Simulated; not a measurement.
## AcC, relaxed from a wurtzite start to space group P6_3/mmc (read at 0.02 Å)

The computed numbers are results of PBE, scalar-relativistic (no spin polarisation) in a plane-wave PAW code at 600 eV, Γ-centred 10×10×6 mesh, 0.05 eV Gaussian smearing. The datasets are the program's generated set soft_2.

```xyz
4
Lattice="4.4339 0.0000 0.0000 -2.2169 3.8398 0.0000 0.0000 0.0000 6.0595" Properties=species:S:1:pos:R:3 pbc="T T T"
Ac    2.2169    1.2799    0.3791
Ac    0.0000    2.5599    3.4089
C     2.2169    1.2799    3.4093
C     0.0000    2.5599    0.3795
```

The structure was built from a prototype; whether the compound forms in it isn't claimed.

The cell is relaxed to zero pressure at this level.

The cell has space group P6_3/mmc (read at 0.01 Å). In it the stress is -0.01, -0.01, -0.02, 0.00, 0.00, 0.00 GPa and the largest force component 0.001 eV/Å. Each change below starts from this cell, without further relaxation. Stress is in GPa, positive in compression, in the order xx, yy, zz, yz, xz, xy; energies are counted from the cell above and are free energies with the smearing's entropy, which match forces and stress in a metal.

Question: What happens when atom 2 (Ac) is moved by 0.05 Å along x?

Answer: The energy changes by 9.6 meV per cell, and the force on it along the shift is -0.388 eV/Å (−F/u = 7.76 eV/Å²). Stress: 0.04, 0.03, -0.02, 0.00, 0.00, -0.52.
```
atom  Fx (eV/Å)      Fy      Fz
 Ac1      0.073  -0.005   0.001
 Ac2     -0.388   0.018   0.001
  C3      0.298  -0.015  -0.001
  C4      0.017   0.002  -0.001
```
In a harmonic crystal the energy would rise by −½F·u = ½ × 7.76 × 0.05² eV = 9.7 meV, which matches.

Question: One atom was moved along a Cartesian axis, and these forces appeared. Which atom, and about how far?
| atom | Fx (eV/Å) | Fy | Fz |
| --- | --- | --- | --- |
| Ac1 | 0.294 | -0.043 | 0.001 |
| Ac2 | -1.623 | 0.282 | 0.001 |
| C3 | 1.263 | -0.237 | -0.001 |
| C4 | 0.067 | -0.002 | -0.001 |

Answer: Atom 2 (Ac) is moved by 0.20 Å along x; the energy changes by 158.8 meV per cell.

Question: What stress follows from an engineering strain of -1 % in xx, atoms carried along?

Answer: 1.37, 0.59, 0.30, 0.00, 0.00, 0.00 GPa; the energy changes by 4.3 meV per cell.
| atom | Fx (eV/Å) | Fy | Fz |
| --- | --- | --- | --- |
| Ac1 | 0.000 | -0.071 | 0.001 |
| Ac2 | 0.000 | 0.071 | 0.001 |
| C3 | 0.000 | -0.047 | -0.001 |
| C4 | 0.000 | 0.047 | -0.001 |
The change of the stress over the strain gives a clamped-atom stiffness of about 138 GPa for this component, a secant value that lies under the elastic constant in tension and over it in compression, by several per cent for each per cent of strain.
In a harmonic crystal the energy would rise by V(½Cε² − σ₀ε), with σ₀ the stress of the unstrained cell, = 4.4 meV, which matches.

Question: What stress follows from an engineering strain of 1 % in zz, atoms carried along?

Answer: -0.33, -0.33, -0.96, 0.00, 0.00, 0.00 GPa; the energy changes by 3.3 meV per cell.
The change of the stress over the strain gives a clamped-atom stiffness of about 93 GPa for this component, a secant value that lies under the elastic constant in tension and over it in compression, by several per cent for each per cent of strain.
In a harmonic crystal the energy would rise by V(½Cε² − σ₀ε), with σ₀ the stress of the unstrained cell, = 3.1 meV, close to the run's value; the rest has the sign of the anharmonic part, which a secant stiffness overstates.

Question: All atoms and the cell are disturbed at random:
```xyz
4
Lattice="4.4973 -0.0030 -0.0320 -2.2513 3.8685 0.0157 -0.0437 -0.0005 6.0921" Properties=species:S:1:pos:R:3 pbc="T T T"
Ac    2.2360    1.2735    0.4183
Ac   -0.0335    2.6061    3.3821
C     2.2020    1.2847    3.4103
C     0.0330    2.5662    0.3744
```
Give the energy change, the stress and the forces.

Answer: 57.5 meV per cell; stress -2.55, -1.40, -1.08, -0.03, 0.54, -0.24 GPa.
```
atom  Fx (eV/Å)      Fy      Fz
 Ac1      0.219   0.108  -0.524
 Ac2     -0.036  -0.288   0.496
  C3      0.071   0.190  -0.132
  C4     -0.254  -0.010   0.160
```

Question: All atoms and the cell are disturbed at random:
```
CELL_PARAMETERS angstrom
4.49133 0.01506 0.02461
-2.23262 3.85811 -0.02238
0.03364 -0.01590 6.05792
ATOMIC_POSITIONS crystal
Ac 0.66244 0.33773 0.06410
Ac 0.33658 0.66872 0.55471
C 0.66583 0.32798 0.57312
C 0.33515 0.66557 0.05848
```
Give the energy change, the stress and the forces.

Answer: 51.3 meV per cell; stress -1.91, -1.48, -0.56, 0.20, -0.41, -0.61 GPa.
```
atom  Fx (eV/Å)      Fy      Fz
 Ac1      0.324  -0.116  -0.347
 Ac2     -0.096  -0.185   0.497
  C3      0.013   0.194  -0.327
  C4     -0.242   0.107   0.176
```

No spin–orbit coupling, a notable omission for heavy elements.

Timing: 7 timed runs behind this (PBE single point; inputs of 4 atoms) took 14 to 83 s of wall time each (median 65 s), on 2 threads (processor not recorded). The program was a development build.
